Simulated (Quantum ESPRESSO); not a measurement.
**Quadrupole interaction in ScBr$_{3}$**

```yaml
crystal:
  lattice:
    - [9.91870, 0.00000, 0.00000]
    - [-4.95935, 8.58985, 0.00000]
    - [0.00000, 0.00000, 3.52429]
  atoms:
    - { symbol: Sc, position: [0.33333, 0.66667, 0.75000] }
    - { symbol: Sc, position: [0.66667, 0.33333, 0.25000] }
    - { symbol: Br, position: [0.21593, 0.43187, 0.25000] }
    - { symbol: Br, position: [0.78407, 0.56813, 0.75000] }
    - { symbol: Br, position: [0.78407, 0.21593, 0.75000] }
    - { symbol: Br, position: [0.21593, 0.78407, 0.25000] }
    - { symbol: Br, position: [0.56813, 0.78407, 0.25000] }
    - { symbol: Br, position: [0.43187, 0.21593, 0.75000] }
```
The cell comes from the Materials Project (a computed structure). It is ScBr3 in P6₃/mmc; whether this form has been observed was not checked. Stability against distortions was not tested. The layers lie 3.7 Å apart; this gap hangs on dispersion, and neither it nor the stacking was checked against the measured crystal. The run has no spin polarisation.

Convention: |Vzz| is the largest principal value, η_Q = (Vxx − Vyy)/Vzz, |C_Q| = |eQVzz/h|. Cores are frozen. Against all-electron runs on small test molecules, this scheme's |Vzz| missed by −11 % on Sc, −5 % on Br.

Quadrupole moments taken as inputs (sizes, barn, from the tables of PySCF and pymatgen): ⁴⁵Sc 0.22, ⁷⁹Br 0.313.

Problem. What do the calculations give at each independent site (field gradients by the PAW reconstruction of the field gradient on a scalar-relativistic PBE ground state (a modified build of Quantum ESPRESSO, JTH datasets), 20 Ha, k-mesh 3×3×6 through Γ)?

Solution. 
```csv
site,site symmetry,Vzz (a.u.),η_Q,∣C_Q∣ (MHz)
"Sc (atoms 1, 2)",-6m2,-0.324,0.00,16.7 (⁴⁵Sc)
"Br (atoms 3, 4, 5, 6, 7, 8)",mm2,-1.586,0.05,117 (⁷⁹Br)
```
